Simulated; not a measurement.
MgO (rock salt, Fm-3m) at seven volumes, plane-wave PAW PBE, scaled uniformly. One row is withheld.

```tsv
V (Å³/atom)	P (GPa)	gap on the k-mesh (eV)
8.756	17.06	5.40
9.045	?	?
9.333	4.82	4.75
9.622	-0.01	4.46
9.911	-4.15	4.19
10.199	-7.71	3.94
10.488	-10.77	3.70
```

**Question.** Fit the shown pressures and predict the withheld one.

**Answer.** P = (3/2)B₀(x^(7/2) − x^(5/2))[1 + (3/4)(B′ − 4)(x − 1)] with x = (V₀/V)^(2/3). Least squares on the six rows gives V₀ = 9.621 Å³/atom, B₀ = 149 GPa, B′ = 4.12. At V = 9.045, x = 1.0420 and P = 10.45 GPa. The run itself gave 10.46 GPa.

**Question.** Do the same for the gap.

**Answer.** A parabola in y = ln(V/V₀) gives E_g = 4.46 + (-9.4)y + (6)y² eV; at y = -0.0617 that is 5.06 eV. The run gave 5.06 eV.

Symmetry was held in the PBE relaxation; phonons on a q-mesh show no instability. The relaxation started from a hypothetical tenorite-type cell, which turned into rock salt; the volume changed by -31 % on the way.

Potentials: the later of the program's two PAW sets.
